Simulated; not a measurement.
A relaxation computed with an electronic-structure code, from input to last step.

```yaml
crystal:
  lattice:
    - [5.8311961165, 0.0, 0.0]
    - [-2.9155980582, 5.0499639713, 0.0]
    - [0.0, 0.0, 4.9818922416]
  atoms:
    - { symbol: K, position: [0.3333333333, 0.6666666667, 0.75] }
    - { symbol: K, position: [0.6666666667, 0.3333333333, 0.25] }
    - { symbol: Mn, position: [0.0, 0.0, 0.5], spin: 4.25 }
    - { symbol: Mn, position: [0.0, 0.0, 0.0], spin: 4.25 }
    - { symbol: F, position: [0.146, 0.2919999999, 0.25], spin: 0.13 }
    - { symbol: F, position: [0.854, 0.146, 0.75], spin: 0.13 }
    - { symbol: F, position: [0.854, 0.7080000001, 0.75], spin: 0.13 }
    - { symbol: F, position: [0.146, 0.854, 0.25], spin: 0.13 }
    - { symbol: F, position: [0.7080000001, 0.854, 0.25], spin: 0.13 }
    - { symbol: F, position: [0.2919999999, 0.146, 0.75], spin: 0.13 }
basis:
  ecutwfc: 420
kpoints:
  mp_grid: { grid: [6, 6, 4] }
hamiltonian:
  xc: pbesol
scf:
  occupations: { method: gaussian, width: 0.1 }
  lower_state_search: "off"
output:
  forces: true
  stress: true
  eigenvalues: true
  populations: true
magnetization:
  spin_polarized: true
relax:
  adjacent_minimum: "off"
  f_tol: 0.04
  max_steps: 70
  cell: { stress_tol: 0.4 }
```

```bash
dft run input.yaml --threads 1 --pin off --max-ram 2560MiB --backend cpu --events-out ev --progress --plain --runs-dir out
```

Method: DFT PBEsol, scalar-relativistic, plane waves, PAW.

Of 8 frames 8 are shown, positions in Å and forces in eV/Å; the SCF threshold varies from step to step. Steps run on the plane waves of an earlier cell, with a Pulay correction in the pressure. The basis is chosen afresh for the last frame, the zero of the energies, and at times for earlier ones too; energy and pressure can step there, also at an unchanged geometry. Here that happened at steps 5 (-9 meV/atom, 1.0 GPa), 8 (-2 meV/atom, 0.1 GPa); frames between the last choice of the basis and such a step carry an error that grows, as the cell changes, to that size.

```xyz
10
Lattice="5.8312 0.0000 0.0000 -2.9156 5.0500 0.0000 0.0000 0.0000 4.9819" Properties=species:S:1:pos:R:3:forces:R:3 pbc="T T T" step=1 free_energy_over_end_meV_per_atom=215.03 pressure_GPa=19.14
K     0.0000    3.3666    3.7364    0.0000    0.0000    0.0000
K     2.9156    1.6833    1.2455    0.0000    0.0000    0.0000
Mn    0.0000    0.0000    2.4909    0.0000    0.0000    0.0000
Mn    0.0000    0.0000    0.0000    0.0000    0.0000    0.0000
F     0.0000    1.4746    1.2455    0.0000    3.2578    0.0000
F     4.5542    0.7373    3.7364   -2.8214    1.6289    0.0000
F     2.9156    3.5754    3.7364    0.0000   -3.2578    0.0000
F    -1.6386    4.3127    1.2455    2.8214   -1.6289    0.0000
F     1.6386    4.3127    1.2455   -2.8214   -1.6289    0.0000
F     1.2770    0.7373    3.7364    2.8214    1.6289    0.0000
10
Lattice="5.7293 0.0000 0.0000 -2.8647 4.9617 0.0000 0.0000 0.0000 5.2083" Properties=species:S:1:pos:R:3:forces:R:3 pbc="T T T" step=2 free_energy_over_end_meV_per_atom=60.00 pressure_GPa=9.40
K     0.0000    3.3078    3.9062    0.0000    0.0000    0.0000
K     2.8647    1.6539    1.3021    0.0000    0.0000    0.0000
Mn    0.0000    0.0000    2.6042    0.0000    0.0000    0.0000
Mn    0.0000    0.0000    0.0000    0.0000    0.0000    0.0000
F     0.0000    1.5267    1.3021    0.0000    1.4184    0.0000
F     4.4071    0.7633    3.9062   -1.2283    0.7092    0.0000
F     2.8647    3.4350    3.9062    0.0000   -1.4184    0.0000
F    -1.5425    4.1984    1.3021    1.2283   -0.7092    0.0000
F     1.5425    4.1984    1.3021   -1.2283   -0.7092    0.0000
F     1.3222    0.7633    3.9062    1.2283    0.7092    0.0000
10
Lattice="5.8640 0.0000 0.0000 -2.9320 5.0784 0.0000 0.0000 0.0000 5.4187" Properties=species:S:1:pos:R:3:forces:R:3 pbc="T T T" step=3 free_energy_over_end_meV_per_atom=17.97 pressure_GPa=0.84
K     0.0000    3.3856    4.0640    0.0000    0.0000    0.0000
K     2.9320    1.6928    1.3547    0.0000    0.0000    0.0000
Mn    0.0000    0.0000    2.7093    0.0000    0.0000    0.0000
Mn    0.0000    0.0000    0.0000    0.0000    0.0000    0.0000
F     0.0000    1.5671    1.3547    0.0000    0.3868    0.0000
F     4.5068    0.7836    4.0640   -0.3349    0.1934    0.0000
F     2.9320    3.5112    4.0640    0.0000   -0.3868    0.0000
F    -1.5748    4.2948    1.3547    0.3349   -0.1934    0.0000
F     1.5748    4.2948    1.3547   -0.3349   -0.1934    0.0000
F     1.3572    0.7836    4.0640    0.3349    0.1934    0.0000
10
Lattice="5.7830 0.0000 0.0000 -2.8915 5.0083 0.0000 0.0000 0.0000 5.4148" Properties=species:S:1:pos:R:3:forces:R:3 pbc="T T T" step=4 free_energy_over_end_meV_per_atom=12.14 pressure_GPa=0.31
K     0.0000    3.3388    4.0611    0.0000    0.0000    0.0000
K     2.8915    1.6694    1.3537    0.0000    0.0000    0.0000
Mn    0.0000    0.0000    2.7074    0.0000    0.0000    0.0000
Mn    0.0000    0.0000    0.0000    0.0000    0.0000    0.0000
F     0.0000    1.5915    1.3537    0.0000    0.0353    0.0000
F     4.4048    0.7957    4.0611   -0.0306    0.0177    0.0000
F     2.8915    3.4168    4.0611    0.0000   -0.0353    0.0000
F    -1.5133    4.2125    1.3537    0.0306   -0.0177    0.0000
F     1.5133    4.2125    1.3537   -0.0306   -0.0177    0.0000
F     1.3782    0.7957    4.0611    0.0306    0.0177    0.0000
10
Lattice="5.7830 0.0000 0.0000 -2.8915 5.0083 0.0000 0.0000 0.0000 5.4148" Properties=species:S:1:pos:R:3:forces:R:3 pbc="T T T" step=5 free_energy_over_end_meV_per_atom=2.88 pressure_GPa=1.27
K     0.0000    3.3388    4.0611    0.0000    0.0000    0.0000
K     2.8915    1.6694    1.3537    0.0000    0.0000    0.0000
Mn    0.0000    0.0000    2.7074    0.0000    0.0000    0.0000
Mn    0.0000    0.0000    0.0000    0.0000    0.0000    0.0000
F     0.0000    1.5915    1.3537    0.0000    0.0392    0.0000
F     4.4048    0.7957    4.0611   -0.0339    0.0196    0.0000
F     2.8915    3.4168    4.0611    0.0000   -0.0392    0.0000
F    -1.5133    4.2125    1.3537    0.0339   -0.0196    0.0000
F     1.5133    4.2125    1.3537   -0.0339   -0.0196    0.0000
F     1.3782    0.7957    4.0611    0.0339    0.0196    0.0000
10
Lattice="5.8118 0.0000 0.0000 -2.9059 5.0332 0.0000 0.0000 0.0000 5.4808" Properties=species:S:1:pos:R:3:forces:R:3 pbc="T T T" step=6 free_energy_over_end_meV_per_atom=1.87 pressure_GPa=0.41
K     0.0000    3.3555    4.1106    0.0000    0.0000    0.0000
K     2.9059    1.6777    1.3702    0.0000    0.0000    0.0000
Mn    0.0000    0.0000    2.7404    0.0000    0.0000    0.0000
Mn    0.0000    0.0000    0.0000    0.0000    0.0000    0.0000
F     0.0000    1.5865    1.3702    0.0000    0.0002    0.0000
F     4.4378    0.7933    4.1106   -0.0002    0.0001    0.0000
F     2.9059    3.4466    4.1106    0.0000   -0.0002    0.0000
F    -1.5319    4.2399    1.3702    0.0002   -0.0001    0.0000
F     1.5319    4.2399    1.3702   -0.0002   -0.0001    0.0000
F     1.3740    0.7933    4.1106    0.0002    0.0001    0.0000
10
Lattice="5.8172 0.0000 0.0000 -2.9086 5.0378 0.0000 0.0000 0.0000 5.5418" Properties=species:S:1:pos:R:3:forces:R:3 pbc="T T T" step=7 free_energy_over_end_meV_per_atom=2.25 pressure_GPa=-0.07
K     0.0000    3.3586    4.1563    0.0000    0.0000    0.0000
K     2.9086    1.6793    1.3854    0.0000    0.0000    0.0000
Mn    0.0000    0.0000    2.7709    0.0000    0.0000    0.0000
Mn    0.0000    0.0000    0.0000    0.0000    0.0000    0.0000
F     0.0000    1.5787    1.3854    0.0000   -0.0084    0.0000
F     4.4500    0.7894    4.1563    0.0073   -0.0042    0.0000
F     2.9086    3.4591    4.1563    0.0000    0.0084    0.0000
F    -1.5414    4.2485    1.3854   -0.0073    0.0042    0.0000
F     1.5414    4.2485    1.3854    0.0073    0.0042    0.0000
F     1.3672    0.7894    4.1563   -0.0073   -0.0042    0.0000
10
Lattice="5.8172 0.0000 0.0000 -2.9086 5.0378 0.0000 0.0000 0.0000 5.5418" Properties=species:S:1:pos:R:3:forces:R:3 pbc="T T T" step=8 free_energy_over_end_meV_per_atom=0.00 pressure_GPa=0.00
K     0.0000    3.3586    4.1563    0.0000    0.0000    0.0000
K     2.9086    1.6793    1.3854    0.0000    0.0000    0.0000
Mn    0.0000    0.0000    2.7709    0.0000    0.0000    0.0000
Mn    0.0000    0.0000    0.0000    0.0000    0.0000    0.0000
F     0.0000    1.5787    1.3854    0.0000   -0.0082    0.0000
F     4.4500    0.7894    4.1563    0.0071   -0.0041    0.0000
F     2.9086    3.4591    4.1563    0.0000    0.0082    0.0000
F    -1.5414    4.2485    1.3854   -0.0071    0.0041    0.0000
F     1.5414    4.2485    1.3854    0.0071    0.0041    0.0000
F     1.3672    0.7894    4.1563   -0.0071   -0.0041    0.0000
```

The start puts this composition into another compound's structure type, which needn't suit it. At the end the space group is P6_3/mmc (tolerance 0.05 Å).

Time: 98 s on 1 thread of Intel(R) Xeon(R) 6975P-C (Granite Rapids), with other jobs on the host, peak memory 0.68 GiB.

The k mesh is coarse. Moments started parallel, and an antiferromagnetic order may lie lower.